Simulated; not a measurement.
Bulk modulus by a P(V) fit from PBE minus that from r²SCAN (% of the latter), each on its own relaxed cell (plane waves, PAW; no spin–orbit coupling, no Hubbard U), over 14 phases of the class «sulfides, selenides and tellurides»: what sign and size do you expect?

Mean -8 %, median -8 %, mean absolute 8 %; eight in ten lie between -13 and -2 %, and 0 % are above zero.

Some cases that may be named, with their rank among the 14 from the lowest: ZnSe, zinc blende -13 % (rank 1); CdTe, zinc blende -13 % (rank 2); TePb, rock salt -9 % (rank 7); SnTe, rock salt -8 % (rank 8); BeTe, rock salt -2 % (rank 13); WS2, Pa-3 (W on 4a, S on 8c) -1 % (rank 14).

The phases are those computed here (among them hypothetical ones, such as rock-salt BeTe and Pa-3 WS2, which aren't the stable forms), not a balanced benchmark, and neither functional is the truth. Pairs that end in unlike spin orders or unlike minima (c/a over 6 % apart, 30 % for weakly bound crystals), magnets with 4f shells, solids of gases and phases set aside for tests are left out.

1 of the phases carry moments, in the orders computed and without U.

Spin orders computed, not proven ground states: WS2, Pa-3 (W on 4a, S on 8c) with PBE ferromagnetic; WS2, Pa-3 (W on 4a, S on 8c) with r²SCAN ferromagnetic. Typed or built starts, not in the databases checked: BeTe, rock salt; WS2, Pa-3 (W on 4a, S on 8c). Not the usual ambient phase: BeTe, rock salt (the usual one is zinc blende); WS2, Pa-3 (W on 4a, S on 8c). Unstable at this level: SnTe, rock salt with r²SCAN. All cells were relaxed under the symmetry of their starts (and spin orders); stability against distortions was not tested throughout. Spin–orbit coupling is left out wherever it is not named.

Potentials: the earlier of the program's two PAW sets.

The program is a plane-wave DFT code.
